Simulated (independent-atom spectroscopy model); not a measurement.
**X-ray reflectivity of Al₂O₃ / SrTiO₃**

Simulated: specular X-ray reflectivity by Parratt recursion with Névot-Croce roughness and Henke factors; no beam divergence or background; θ is the grazing angle of incidence, not 2θ. Photon energy 8047.8 eV; layers from the top.

```csv
layer,density (g/cm³),thickness (nm),roughness of its top (nm)
Al₂O₃,3.61,6.41,0.31
SrTiO₃,5.12,substrate,0.62
```

```
θ (°)  log₁₀ R
  0.1     0.00
 0.15    -0.01
  0.2    -0.01
 0.25    -0.03
  0.3    -0.10
 0.35    -1.17
  0.4    -1.94
 0.45    -2.36
  0.5    -2.43
 0.55    -2.42
  0.6    -2.44
 0.65    -2.50
  0.7    -2.59
 0.75    -2.71
  0.8    -2.85
 0.85    -3.03
  0.9    -3.22
 0.95    -3.43
    1    -3.65
 1.05    -3.82
  1.1    -3.92
 1.15    -3.94
  1.2    -3.93
 1.25    -3.93
  1.3    -3.94
 1.35    -3.97
  1.4    -4.03
 1.45    -4.12
  1.5    -4.22
 1.55    -4.34
  1.6    -4.47
 1.65    -4.60
  1.7    -4.71
 1.75    -4.79
  1.8    -4.84
 1.85    -4.86
  1.9    -4.88
 1.95    -4.90
    2    -4.93
 2.05    -4.97
  2.1    -5.03
 2.15    -5.10
  2.2    -5.18
 2.25    -5.26
  2.3    -5.35
 2.35    -5.43
  2.4    -5.50
 2.45    -5.55
  2.5    -5.60
 2.55    -5.64
```

The reflectivity stays below one half from 0.35° on. Away from its ends the grid shows no minima deeper than 0.02 in log₁₀ R, and log₁₀ R is -5.6 at 2.55°.
